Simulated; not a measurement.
With PBE+D3(BJ) in a plane-wave PAW code, Li in the hcp (Mg type) structure (P6_3/mmc) relaxes to a = 2.954 Å, c = 4.836 Å. Li has 12 nearest neighbours from 2.95 Å (anticuboctahedral).

Electronic character: metallic (no gap).

The workflow started from a Materials Project entry (that database holds measured and hypothetical structures alike); the Crystallography Open Database files this formula in space group No. 194, but the cells were not matched. It is not the phase usual at ambient conditions (space group No. 229). The cell was relaxed with PBE+D3(BJ) under the symmetry of its start; its stability against distortions is not shown here. The pairwise dispersion correction was not fitted to metals. Axis ratios of metals converge slowly with the k-mesh, so a and c are less sure than the volume.

Potentials: the later of the program's two PAW sets.
